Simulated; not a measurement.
AlN in space group Pm-3n (No. 223; Al on 6d, N on 6c) under volume change, PBE in a plane-wave PAW code, scaled uniformly.

| V (Å³/atom) | E − E(relaxed) (meV/atom) | P (GPa) | gap on the k-mesh (eV) |
|---|---|---|---|
| 11.754 | 59.3 | 17.66 | 2.83 |
| 12.141 | 25.0 | 10.88 | 2.77 |
| 12.529 | 5.9 | 5.04 | 2.71 |
| 12.916 | 0.0 | 0.00 | 2.64 |
| 13.304 | 5.4 | -4.36 | 2.56 |
| 13.691 | 20.6 | -8.11 | 2.48 |
| 14.079 | 44.2 | -11.35 | 2.40 |

### Question
What does a third-order Birch–Murnaghan fit give for V₀, B₀ and B′?

### Answer
V₀ = 12.92 Å³/atom, B₀ = 156 GPa, B′ = 3.9.

### Question
How does the gap respond to pressure near equilibrium?

### Answer
dE_g/d ln V ≈ -2.4 eV, so dE_g/dP = −(dE_g/d ln V)/B₀ ≈ 15 meV/GPa (for the gap sampled on this mesh).

The start of the workflow was typed in or built on a structure type; neither database checked (COD, Materials Project) lists it. It is not the phase usual at ambient conditions (wurtzite, space group No. 186). The PBE relaxation kept the symmetry of its start; its stability against distortions is not shown here.

Potentials: the earlier of the program's two PAW sets.
